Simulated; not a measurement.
A starting guess for InSb:

```yaml
crystal:
  lattice:
    - [4.45507, 0.00000, 0.00000]
    - [-2.22753, 3.85820, 0.00000]
    - [0.00000, 0.00000, 6.20927]
  atoms:
    - { symbol: In, position: [0.00000, 0.00000, 0.00000] }
    - { symbol: In, position: [0.00000, 0.00000, 0.50000] }
    - { symbol: Sb, position: [0.33333, 0.66667, 0.25000] }
    - { symbol: Sb, position: [0.66667, 0.33333, 0.75000] }
```

Q: What pressure does PBEsol in a plane-wave PAW code find here?

A: 4.3 GPa.

Q: Cell and atoms are relaxed under the start's symmetry. What changes?

A: The volume grows by 4.0 % and the energy changes by -87 meV/atom; space group P6_3/mmc. Structure at the end of this first relaxation, on a coarse k-mesh:
```yaml
crystal:
  lattice:
    - [4.17259, 0.00000, 0.00000]
    - [-2.08629, 3.61357, 0.00000]
    - [0.00000, 0.00000, 7.36076]
  atoms:
    - { symbol: In, position: [0.00000, 0.00000, 0.00000] }
    - { symbol: In, position: [0.00000, 0.00000, 0.50000] }
    - { symbol: Sb, position: [0.33333, 0.66667, 0.25000] }
    - { symbol: Sb, position: [0.66667, 0.33333, 0.75000] }
```

The start of the workflow was typed in or built on a structure type; neither database checked (COD, Materials Project) lists it. It is not the phase usual at ambient conditions (space group No. 216). The PBEsol relaxation kept the symmetry of its start; whether a distortion lowers the energy is not shown. Scalar-relativistic: spin–orbit coupling is off unless named, which matters more the heavier the elements.

Potentials: the earlier of the program's two PAW sets. The files were generated under PBE; for other functionals the program regenerates the frozen cores, and for LDA and PBEsol the local potential too.
